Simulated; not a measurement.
Input:

Input:
```yaml
crystal:
  lattice:
    - [2.8880647191, 0.0, 0.0]
    - [-1.4440323596, 2.5011374145, 0.0]
    - [0.0, 0.0, 4.5686741927]
  atoms:
    - { symbol: Ti, position: [0.3333333333, 0.6666666667, 0.75] }
    - { symbol: Ti, position: [0.6666666667, 0.3333333333, 0.25] }
kpoints:
  mp_grid: { grid: [16, 16, 9] }
  band_path:
    path:
      - [[0.0, 0.0, 0.0], [0.5, 0.0, 0.0], [0.3333333333, 0.3333333333, 0.0], [0.0, 0.0, 0.0], [0.0, 0.0, 0.5], [0.5, 0.0, 0.5], [0.3333333333, 0.3333333333, 0.5], [0.0, 0.0, 0.5]]  # Γ-M-K-Γ-A-L-H-A
      - [[0.5, 0.0, 0.5], [0.5, 0.0, 0.0]]  # L-M
      - [[0.3333333333, 0.3333333333, 0.5], [0.3333333333, 0.3333333333, 0.0]]  # H-K
    npoints: 12
basis: { xc_grid: 2 }
hamiltonian:
  xc: pbe
  dispersion: d3bj
  pseudopotentials: { kind: paw }
scf:
  n_extra_bands: 8
  convergence: { dr2_threshold: 0.0000000001 }
  occupations: { method: gaussian, width: 0.1 }
checkpoint: { write: metal.run }
output:
  forces: true
  stress: true
  eigenvalues: true
  cutoff_correction: 700 eV
  dos:
    e_range: [-15.0, 12.0]
    de: 0.05
    nscf_kmesh: { grid: [25, 25, 14] }
    projected: { site_lists: { cell: [Ti] } }
```

Output (shortened):

```
Pseudopotential: Ti, paw, valence charge 12
Functional definition: PBE
Crystal: 2 atoms, lattice volume = 33.002 Å³
Basis set: ecut = 420 eV, 627 PW (Γ), exchange–correlation on 40×40×64 points (8 copies of the dense FFT grid, shifted against one another)
Bands: 20, of which v1, the nominal top of the filled ones, is band 12 counted from 1 (11 counted from 0)
Symmetry: 24 space group operations
Space group: P63/mmc (ITA 194), of the structure as read, at distance tolerance 3.2e-5 Å
k-points: 150 of 2304
SCF iter   1: F=—  HF=-5000.575503 eV  |F-HF|=—  |Δ(HF+E_count)|=         —  Δρ=5.36e-3  dr2=4.36e-3  ethr=1.77e-3  ⟨swp⟩=4.5  Hψ=12649  notcnv=0
preconditioner: auto → none
SCF iter   2: F=—  HF=-5000.574484 eV  |F-HF|=—  |Δ(HF+E_count)|=   1.02e-3  Δρ=2.83e-3  dr2=1.39e-3  ethr=1.81e-5  ⟨swp⟩=1.0  Hψ=4200  notcnv=0
SCF iter   3: F=—  HF=-5000.574538 eV  |F-HF|=—  |Δ(HF+E_count)|=   5.46e-5  Δρ=2.99e-4  dr2=1.15e-5  ethr=5.78e-6  ⟨swp⟩=2.3  Hψ=3556  notcnv=0
SCF iter   4: F=—  HF=-5000.574514 eV  |F-HF|=—  |Δ(HF+E_count)|=   2.45e-5  Δρ=6.50e-5  dr2=9.79e-7  ethr=4.81e-8  ⟨swp⟩=2.1  Hψ=4260  notcnv=0
SCF iter   5: F=—  HF=-5000.574515 eV  |F-HF|=—  |Δ(HF+E_count)|=   1.03e-6  Δρ=7.89e-6  dr2=6.92e-9  ethr=4.08e-9  ⟨swp⟩=2.9  Hψ=4734  notcnv=0
SCF iter   6: F=-5000.574515 eV  HF=-5000.574515 eV  |F-HF|=1.00e-11  |Δ(HF+E_count)|=   7.12e-9  Δρ=3.89e-7  dr2=1.84e-11  ethr=1.00e-12  ⟨swp⟩=5.0  Hψ=12028  notcnv=0
SCF 1 converged in 6 iterations: F = -5000.574515 eV  dr2 = 1.84e-11
NSCF: frozen V_eff on 111 k-points
NSCF: frozen V_eff on 520 k-points
SCF converged after 6 iterations
Free energy (F): -5000.574515 eV
Harris-Foulkes:  -5000.574515 eV  (|F-HF|=1.00e-11)
Internal energy: -5000.565711 eV  (E = F + TS)
E sigma→0 (E₀):  -5000.570113 eV
Entropy (-TS):   -0.008803 eV (-4.402 meV/atom)
Estimated correction to a cutoff of 700 eV: -0.003051 eV
Fermi energy:    14.216186 eV
--- Per-component energies (eV) ---
  E_band       = -293.911190
  E_kinetic    = 547.551715
  E_local      = -1569.242397  (includes V_loc(G=0)·N_el)
  E_nonlocal   = 16.290030
  E_hartree    = 649.503472
  E_xc         = -195.850980
  E_vxc        = -245.118230  (∫ρ·V_xc dr)
  E_paw        = -2095.553537  (= ΣΔE_a)
  E_vpaw       = -342.399429  (= ΣTr[D̂ρ^β])
  E_aug_tail   = 0.000222  (compensation charges beyond the density's cutoff)
  E_ewald      = -2351.994510
  E_disp       = -1.269727  (pairwise vdW)
  E_smearing   = -0.008803  (= −TS)
  E_closure    = 0.000000  (closes the sum)
  Σ components = -5000.574515   (vs F -5000.574515, Δ=0.00e0)
  [band-id]    e_kinetic+e_local+e_nonlocal+2·e_hartree+e_vxc+e_vpaw+e_augmentation_tail = -293.911144   (vs E_band -293.911190, Δ=4.56e-5)
--- Forces (eV/Å), atoms counted from 1 ---
  atom   1  Ti     0.00000000     0.00000000     0.00000000
  atom   2  Ti     0.00000000     0.00000000     0.00000000
  max |Σ_I F_I| component: 1.11e-16 eV/Å
--- Stress (GPa, compression-positive) ---
        0.001608       0.000000       0.000000
        0.000000       0.001608       0.000000
        0.000000       0.000000       0.002256
  P = ⅓ Tr σ = 0.0018 GPa (0.018 kbar)
--- Band table (eV; the first three rows and the last of 150) ---
  k-point 0: bands = ["-42.5196", "-42.3487", "-19.1913", "-18.4369", "-18.4369", "-18.3500", "-18.3182", "-18.3182", "7.9150", "11.3979", "15.0112", "15.0112", "15.1272", "15.1471", "15.5532", "15.5532", "15.9250", "15.9250", "17.5747", "17.5747"]
  k-point 1: bands = ["-42.5145", "-42.3539", "-19.1670", "-18.4333", "-18.4333", "-18.3766", "-18.3218", "-18.3218", "8.0246", "11.3563", "14.9321", "14.9560", "14.9560", "15.0846", "15.4907", "15.4907", "16.0528", "16.0528", "17.5835", "17.5835"]
  k-point 2: bands = ["-42.4998", "-42.3689", "-19.0968", "-18.4526", "-18.4231", "-18.4231", "-18.3321", "-18.3321", "8.3453", "11.1851", "14.5301", "14.8666", "14.8666", "14.9099", "15.3336", "15.3336", "16.3508", "16.3508", "17.5798", "17.5798"]
  k-point 149: bands = ["-42.3361", "-42.3338", "-18.9767", "-18.9717", "-18.7715", "-18.7255", "-18.4720", "-18.4642", "12.6864", "12.7458", "13.1741", "13.2540", "13.9873", "14.0564", "15.8627", "16.1323", "17.5569", "17.6365", "21.0175", "21.2048"]
```

Cost: very roughly 20 core-seconds on shared cores.

Space group P6_3/mmc (hcp (Mg type)). Symmetry was held in the PBE+D3(BJ) relaxation. The run is not spin-polarised. The pairwise dispersion correction was not fitted to metals.

Potentials: the later of the program's two PAW sets.

The program is a plane-wave DFT code.
